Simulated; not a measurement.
ZnO (rock salt, Fm-3m), LDA in a plane-wave PAW code: ε∞ = 5.27, cell volume 18.69 Å³. Infrared-active transverse modes:

```csv
ω_TO (cm⁻¹),oscillator strength S_xx (e²/amu)
245.2,0.4478
```

**Question.** Compute the static dielectric constant.

**Answer.** Each mode adds (4.921e7/V) S/ω²: 19.61. So ε0 = 24.9.

**Question.** What LO frequency does the Lyddane–Sachs–Teller relation give?

**Answer.** ω_LO = ω_TO √(ε0/ε∞) = 533 cm⁻¹.

This is a known high-pressure phase of the composition, computed here at zero pressure and temperature. The cell was relaxed with LDA under the symmetry of its start; phonons on a q-mesh show no instability.

Potentials: the later of the program's two PAW sets.
